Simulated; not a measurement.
**Question.** Each is relaxed and computed with plane-wave PAW PBE. Which is the only metal?
(A) TaGe2, P6/mmm (Ta on 1a, Ge on 2d)
(B) SiGe, Cm (Pearson symbol mS32)
(C) KTaO3, cubic perovskite
(D) Si3Ge, P-4m2 (Si on 2g, Si on 1a, Ge on 1c)

**Answer.** A, TaGe2, P6/mmm (Ta on 1a, Ge on 2d). TaGe2: metal; Si3Ge: gap 0.39 eV (indirect); SiGe: gap 0.39 eV (direct); KTaO3: gap 2.17 eV (indirect). Constructed cells (a structure type filled with these elements, in neither database checked): TaGe2, P6/mmm (Ta on 1a, Ge on 2d). Typed or built starts, not in the databases checked: Si3Ge, P-4m2 (Si on 2g, Si on 1a, Ge on 1c); SiGe, Cm (Pearson symbol mS32). All cells were relaxed under the symmetry of their starts (and spin orders); stability against distortions was not tested throughout. Rows with no word on spin ran without spin polarisation. Spin–orbit coupling is left out wherever it is not named.

Potentials: the earlier of the program's two PAW sets.
